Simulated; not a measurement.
# MnFePt2: balancing the decomposition

Computed with DFT PBE, scalar-relativistic, plane waves, PAW. All cells share a 420 eV cutoff and Γ-centred k meshes spaced at most about 0.3 Å⁻¹ (about 0.25 or finer for metals, 2π included). Spin is collinear.

The zero of energy is the elements' standard structures at the same level; no fitted shifts are applied.

These are static total energies at zero pressure. These runs have no spin–orbit coupling, which can matter for Pt. The magnetic state reached may not be the lowest.

A trial structure of MnFePt2 (reached from: random cell; relaxed: space group Amm2 (No. 38), a = 2.713 Å, b = 4.399 Å, c = 11.439 Å) has a formation energy of 0.201 eV/atom. At its composition the lowest mixture among the elements and 10 reference phases computed alike (others may be missing) consists of these:

```csv
phase,source,ΔE_f (eV/atom)
FePt (P4/mmm),COD,-0.229
MnPt (P4/mmm),Materials Project,-0.314
```

Question: Write the balanced decomposition and find its energy per atom, per formula unit and per mole of formula units.

Answer: Balancing Mn, Fe and Pt gives MnFePt2 → FePt + MnPt. The left side holds 4 atoms, and the products take 2/4 (FePt) and 2/4 (MnPt) of them. The mixture therefore lies at 2/4 × (-0.229) + 2/4 × (-0.314) = -0.272 eV/atom. The reaction energy is -0.272 − (0.201) = -0.473 eV/atom. Times 4 atoms that is -1.892 eV per MnFePt2, and times 96.485 it is -183 kJ per mole of MnFePt2. Decomposition is downhill, so the trial structure is unstable against this mixture.
